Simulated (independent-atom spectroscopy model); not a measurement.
**Angle-resolved photoemission from 26 nm IrO₂ on SiC**

Simulated: angle-resolved photoelectron peak ratio of a uniform film on a substrate, with effective attenuation lengths from TPP-2M inelastic mean free paths (nominal band gaps) corrected for elastic scattering by the single-scattering albedo, Dirac-Hartree-Slater cross sections, magic-angle geometry in the dipole approximation. Angles are from the surface normal. Film IrO₂ (10.95 g/cm³) on SiC (3.21 g/cm³), photon energy 9251.7 eV, peaks Ir 3p3/2 (film) and Si 1s (substrate).

Attenuation lengths: 5.95 nm for the film peak in the film, 6.50 nm for the substrate peak in the film and 11.2 nm in the substrate.

The ratio is R = R∞·[1 − exp(−d/(L_f cos θ))]/exp(−d/(L_s cos θ)), with L_f and L_s the first two lengths and R∞ = 1.790 the ratio of the bulk signals, which holds the third.

| emission angle (°) | film/substrate ratio |
| --- | --- |
| 0 | 96.3 |
| 10 | 103 |
| 20 | 125 |
| 30 | 180 |
